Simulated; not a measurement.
# An input for ZnS with Au replacing Zn

```yaml
crystal:
  lattice:
    - [7.624, 0.0, 0.0]
    - [-3.812, 6.6025776784, 0.0]
    - [0.0, 0.0, 18.68999]
  atoms:
    - { symbol: Zn, position: [0.0, 0.0, 0.0] }
    - { symbol: Zn, position: [0.0, 0.5, 0.0] }
    - { symbol: Zn, position: [0.5, 0.0, 0.0] }
    - { symbol: Zn, position: [0.5, 0.5, 0.0] }
    - { symbol: Zn, position: [0.0, 0.0, 0.5] }
    - { symbol: Zn, position: [0.0, 0.5, 0.5] }
    - { symbol: Zn, position: [0.5, 0.0, 0.5] }
    - { symbol: Zn, position: [0.5, 0.5, 0.5] }
    - { symbol: Zn, position: [0.1666666666, 0.3333333334, 0.16667] }
    - { symbol: Zn, position: [0.1666666666, 0.8333333334, 0.16667] }
    - { symbol: Zn, position: [0.6666666666, 0.3333333334, 0.16667] }
    - { symbol: Zn, position: [0.6666666666, 0.8333333334, 0.16667] }
    - { symbol: Zn, position: [0.3333333334, 0.1666666666, 0.66667] }
    - { symbol: Zn, position: [0.3333333334, 0.6666666666, 0.66667] }
    - { symbol: Zn, position: [0.8333333334, 0.1666666666, 0.66667] }
    - { symbol: Zn, position: [0.8333333334, 0.6666666666, 0.66667] }
    - { symbol: Au, position: [0.3333333334, 0.1666666666, 0.33333] }
    - { symbol: Zn, position: [0.3333333334, 0.6666666666, 0.33333] }
    - { symbol: Zn, position: [0.8333333334, 0.1666666666, 0.33333] }
    - { symbol: Zn, position: [0.8333333334, 0.6666666666, 0.33333] }
    - { symbol: Zn, position: [0.1666666666, 0.3333333334, 0.83333] }
    - { symbol: Zn, position: [0.1666666666, 0.8333333334, 0.83333] }
    - { symbol: Zn, position: [0.6666666666, 0.3333333334, 0.83333] }
    - { symbol: Zn, position: [0.6666666666, 0.8333333334, 0.83333] }
    - { symbol: S, position: [0.0, 0.0, 0.125] }
    - { symbol: S, position: [0.0, 0.5, 0.125] }
    - { symbol: S, position: [0.5, 0.0, 0.125] }
    - { symbol: S, position: [0.5, 0.5, 0.125] }
    - { symbol: S, position: [0.0, 0.0, 0.625] }
    - { symbol: S, position: [0.0, 0.5, 0.625] }
    - { symbol: S, position: [0.5, 0.0, 0.625] }
    - { symbol: S, position: [0.5, 0.5, 0.625] }
    - { symbol: S, position: [0.1666666666, 0.3333333334, 0.29167] }
    - { symbol: S, position: [0.1666666666, 0.8333333334, 0.29167] }
    - { symbol: S, position: [0.6666666666, 0.3333333334, 0.29167] }
    - { symbol: S, position: [0.6666666666, 0.8333333334, 0.29167] }
    - { symbol: S, position: [0.3333333334, 0.1666666666, 0.79167] }
    - { symbol: S, position: [0.3333333334, 0.6666666666, 0.79167] }
    - { symbol: S, position: [0.8333333334, 0.1666666666, 0.79167] }
    - { symbol: S, position: [0.8333333334, 0.6666666666, 0.79167] }
    - { symbol: S, position: [0.3333333334, 0.1666666666, 0.45833] }
    - { symbol: S, position: [0.3333333334, 0.6666666666, 0.45833] }
    - { symbol: S, position: [0.8333333334, 0.1666666666, 0.45833] }
    - { symbol: S, position: [0.8333333334, 0.6666666666, 0.45833] }
    - { symbol: S, position: [0.1666666666, 0.3333333334, 0.95833] }
    - { symbol: S, position: [0.1666666666, 0.8333333334, 0.95833] }
    - { symbol: S, position: [0.6666666666, 0.3333333334, 0.95833] }
    - { symbol: S, position: [0.6666666666, 0.8333333334, 0.95833] }
total_charge: 1
kpoints:
  mp_grid: { grid: [3, 3, 1] }
scf:
  OCCUPATIONS: { method: fermi_dirac, width: 0.01 }
  max_iter: 50
hamiltonian:
  xc: pbe
  pseudopotentials: { kind: paw }
output:
  forces: true
  stress: true
  populations: true
  efg:
    quadrupole_moments_barn: { Zn: 0.122, Au: 0.547, S: -0.0694 }
    contact_densities: true
```

```sh
dft run input.yaml --threads 4 --pin off --max-ram 8192MiB --backend cpu --events-out ev --progress --plain --runs-dir out
```

Question: Does this calculation finish, and if not, why?

Answer: The input was rejected before any iteration. The input holds a misspelt key. The program says:

```
Error: YAML parse error: error: line 59 column 3: unknown field `OCCUPATIONS`, expected one of max_iter, algorithm, n_extra_bands, self_checks, convergence, lower_state_search, omitted_lower_state_checks, lower_solution_reach, mixing, occupations, eigensolver, initial_density, exx
  --> <input>:59:3
   |
57 |   mp_grid: { grid: [3, 3, 1] }
58 | scf:
59 |   OCCUPATIONS: { method: fermi_dirac, width: 0.01 }
   |   ^ unknown field `OCCUPATIONS`, expected one of max_iter, algorithm, n_extra_bands, self_checks, convergence, lower_state_search, omitted_lower_state_checks, lower_solution_reach, mixing, occupations, eigensolver, initial_density, exx
60 |   max_iter: 50
61 | hamiltonian:
   |
```

Against a sound input the change was `scf.occupations`: occupations → OCCUPATIONS; `scf.max_iter`: not typed → 50.

With the sound settings the run converges and gives V_zz (10²¹ V/m²) Zn1 0.36 (η 0.17), Zn2 0.46 (η 0.00), Zn5 -0.75 (η 0.81), Zn6 -0.52 (η 0.00), Zn9 0.73 (η 0.23), Zn12 0.37 (η 0.00), among others; a site carries the number of its first atom in the input. The run isn't spin-polarised, and a state with spin may lie lower. The defect repeats with the cell of 48 atoms, so it feels its images: sites between two images don't show the values beside a lone defect, and zeros or small values of η there can come from the images' arrangement. S and Zn carry a gradient in the pure host already, so the values there aren't the defect's effect alone. A uniform background compensates the cell's charge. The defect cell has no gap above 0.1 eV on its mesh, so the values can hang on the smearing and the k-mesh. Spin–orbit coupling is left out, which by the program's warning shifts gradients at and beside heavy atoms such as Au by some per cent, and by up to a factor of two. The neighbours have not yet relaxed around the defect (largest force 1.1 eV/Å), so a real crystal will differ.
